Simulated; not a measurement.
# Computed properties of NiO

NiO:
```xyz
4
Lattice="1.4854 0.8576 4.8194 -1.4854 0.8576 4.8194 0.0000 -1.7152 4.8194" Properties=species:S:1:pos:R:3 pbc="T T T"
O      0.0000     0.0000    10.8438
Ni     0.0000     0.0000     0.0000
O      0.0000     0.0000     3.6146
Ni     0.0000     0.0000     7.2292
```
The run is spin-polarised; directions of the spins, atom by atom: 0 ↑ 0 ↓.

Space group R-3m (No. 166), nearly rock salt; conventional cell a = b = 2.9709 Å, c = 7.2292 Å, α = β = 90.00°, γ = 120.00°.

Method: DFT-PBE with PAW potentials. Structure relaxed to zero pressure with the same functional. Other levels are named where they apply.

### Cell and energy

```json
{
 "volume_per_atom": "9.21 Å³",
 "density": "6.73 g/cm³",
 "Formation energy from the elements (no fitted shifts)": "-0.61 eV/atom"
}
```

### Electronic structure

```json
{
 "band_gap": "0.94 eV (indirect)",
 "valence_band_maximum": "off the standard path, at k = (0.138, 0.326, 0.326) in fractions of the reciprocal vectors",
 "conduction_band_minimum": "off the standard path, at k = (0.260, 0.260, 0.484) in fractions of the reciprocal vectors",
 "smallest_direct_gap_on_the_standard_path": "1.12 eV",
 "electron_effective_mass": "0.90, 0.97, 0.97 mₑ (principal values)",
 "hole_effective_mass": "0.60, 1.0, 8.0 mₑ (principal values)"
}
```

### Magnetism

```json
{
 "magnetic_order": "antiferromagnetic",
 "net_moment": "0.00 μB per atom"
}
```

### Mechanics

```json
{
 "Bulk modulus (Birch–Murnaghan fit)": "193 GPa",
 "Pressure derivative B′": "4.5",
 "mechanical_stability": "stable (all eigenvalues of C positive)",
 "hill_bulk_and_shear_moduli": "193 and 74.5 GPa",
 "Young's modulus": "198 GPa",
 "Poisson's ratio": "0.33",
 "debye_temperature_from_the_elastic_constants": "530 K"
}
```

### Dielectric response

```json
{
  "Electronic dielectric constant ε∞ (DFPT)": "16.7 (xx = yy), 17.1 (zz)",
  "Static dielectric constant ε0 (ions relaxed, cell fixed)": "25.9 (xx = yy), 32.0 (zz)",
  "Born charges (a third of the trace)": "O -2.35, Ni +2.35 e"
}
```

### Phonons

```json
{
 "Highest zone-centre frequency (without LO–TO term)": "426 cm⁻¹",
 "zone_centre_stability": "no imaginary mode at Γ"
}
```

### Charges

```json
{
  "bader_charges": "O -1.13, Ni +1.13 e"
}
```

The cell lies within 0.08 Å of space group Fm-3m (rock salt), so the lower symmetry may be a remainder of the relaxation or due to the spin order. The cell was relaxed with PBE under the symmetry of its start, as lowered by the spin order. Spin order of the final state: antiferromagnetic, chosen from 3 collinear starts compared on coarse meshes (ties went to the first, and starts can fall back to one state), not a proven ground state. Textbook magnetic order: antiferromagnetic. No Hubbard U is applied. Point labels and valley counts follow the cell and symmetry of the run, lower than the named group. The references are the lowest solids computed at this level, not always the standard phases (solids in place of the gases).

Potentials: the later of the program's two PAW sets.
